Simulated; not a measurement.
Relaxed-ion elastic tensor of BaTiNOF in space group Pmmm (No. 47; Pearson symbol oP5) in GPa (Voigt order), the unnamed program at the PBEsol level (PAW); density 5.91 g/cm³, 13.16 Å³ per atom.

```
 345   107  65.1   0.0   0.0   0.0
 107   277  78.5   0.0   0.0   0.0
65.1  78.5   250   0.0   0.0   0.0
 0.0   0.0   0.0  89.6   0.0   0.0
 0.0   0.0   0.0   0.0  90.4   0.0
 0.0   0.0   0.0   0.0   0.0   119
```

Is the crystal mechanically stable?

Yes: the smallest eigenvalue of C is 89.6 GPa.

Work out the Voigt, Reuss and Hill averages.

K_V = 152, K_R = 149, K_H = 151; G_V = 101, G_R = 99.0, G_H = 100 GPa.

Give Young's modulus, Poisson's ratio, Pugh's ratio and the universal anisotropy index.

E = 9KG/(3K + G) = 246 GPa; ν = 0.23; K/G = 1.50 (brittle by the Pugh limit of 1.75); A_U = 5G_V/G_R + K_V/K_R − 6 = 0.14.

Estimate the sound speeds and the Debye temperature.

v_l = √((K + 4G/3)/ρ) = 6930 m/s, v_t = √(G/ρ) = 4120 m/s, mean 4560 m/s; Θ = (h/k)(3n/4πV)^(1/3) v_m = 575 K.

Solve the Christoffel equation for the three sound speeds along x, y, z.

Eigenvalues of C_ijkl n_j n_l equal ρv². In km/s, slowest first: x 3.91, 4.49, 7.64; y 3.89, 4.49, 6.85; z 3.89, 3.91, 6.50.

How much does each axis shrink under pressure?

Linear compressibilities β_i = Σ_j S_ij (j = 1 to 3): x 1.7, y 2.1, z 2.9 per TPa.

The start of the workflow was typed in or built on a structure type; neither database checked (COD, Materials Project) lists it. Whether it is the stable phase at ambient conditions was not checked. Symmetry was held in the PBEsol relaxation. At this level the phase is dynamically unstable (imaginary phonons). The workflow began spin-polarised and lost its moments. Scalar-relativistic: spin–orbit coupling is off unless named, which matters more the heavier the elements.

Potentials: the earlier of the program's two PAW sets. The files were generated under PBE; for other functionals the program regenerates the frozen cores, and for LDA and PBEsol the local potential too.
